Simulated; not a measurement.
SrSi in space group Cmcm (No. 63; Sr on 4c, Si on 4c) under volume change, the unnamed program at the PBE level (PAW), shape and atoms relaxed at each volume.

```json
[
 {"V (Å³/atom)": "25.238", "E − E(relaxed) (meV/atom)": "36.2", "P (GPa)": "5.04"},
 {"V (Å³/atom)": "26.070", "E − E(relaxed) (meV/atom)": "?", "P (GPa)": "?"},
 {"V (Å³/atom)": "26.902", "E − E(relaxed) (meV/atom)": "3.6", "P (GPa)": "1.42"},
 {"V (Å³/atom)": "27.734", "E − E(relaxed) (meV/atom)": "0.0", "P (GPa)": "0.00"},
 {"V (Å³/atom)": "28.566", "E − E(relaxed) (meV/atom)": "?", "P (GPa)": "?"},
 {"V (Å³/atom)": "29.398", "E − E(relaxed) (meV/atom)": "12.1", "P (GPa)": "-2.18"},
 {"V (Å³/atom)": "30.230", "E − E(relaxed) (meV/atom)": "25.5", "P (GPa)": "-2.99"}
]
```

Some entries are withheld; supply them.


- 26.070, E − E(relaxed) (meV/atom): 15.2
- 26.070, P (GPa): 3.09
- 28.566, E − E(relaxed) (meV/atom): 3.2
- 28.566, P (GPa): -1.20

What does a third-order Birch–Murnaghan fit give for V₀, B₀ and B′?

V₀ = 27.74 Å³/atom, B₀ = 42.8 GPa, B′ = 4.7.

The workflow started from a Materials Project entry (that database holds measured and hypothetical structures alike); the Crystallography Open Database files this formula in space group No. 63, but the cells were not matched. Whether it is the stable phase at ambient conditions was not checked. The cell was relaxed with PBE under the symmetry of its start; of distortions, only those at the zone centre were tested.

Potentials: the later of the program's two PAW sets.
